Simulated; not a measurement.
P:
```yaml
crystal:
  lattice:
    - [4.83045, 0.00000, 0.00000]
    - [0.00000, 4.83045, 0.00000]
    - [0.00000, 0.00000, 29.00000]
  atoms:
    - { symbol: P, position: [0.75738, 0.50000, 0.52416] }
    - { symbol: P, position: [0.24262, 0.50000, 0.52416] }
    - { symbol: P, position: [0.50000, 0.75738, 0.47584] }
    - { symbol: P, position: [0.50000, 0.24262, 0.47584] }
```
Free-standing layer in the xy plane with vacuum along z and no interaction between images.

Relaxed with r²SCAN+D4. Special points in fractions of this cell's reciprocal vectors: M (0.500, 0.500, 0.000); Γ (0.000, 0.000, 0.000); X (0.000, 0.500, 0.000).

Problem. List the band energies nearest the valence-band maximum at these points for DFT-r²SCAN+D4 with PAW potentials.

Solution. In eV from the valence-band maximum; about four levels below and three above (degenerate sets whole), none deeper than 8.9 eV; points with the same levels are listed once.

| k | below | above |
|---|---|---|
| M | -4.10 -4.10 -1.33 0.00 0.00 | 0.71 0.72 1.01 |
| Γ | -1.98 -1.90 -1.82 -1.82 | 1.97 2.58 2.58 |
| X | -3.19 -1.75 -1.28 -0.14 | 0.56 1.31 2.94 |

Space group P-4m2. The layer was typed in or built on a layer type; whether it exists free-standing was not checked. Symmetry was held in the r²SCAN+D4 relaxation; whether a distortion lowers the energy is not shown.

Potentials: the later of the program's two PAW sets.
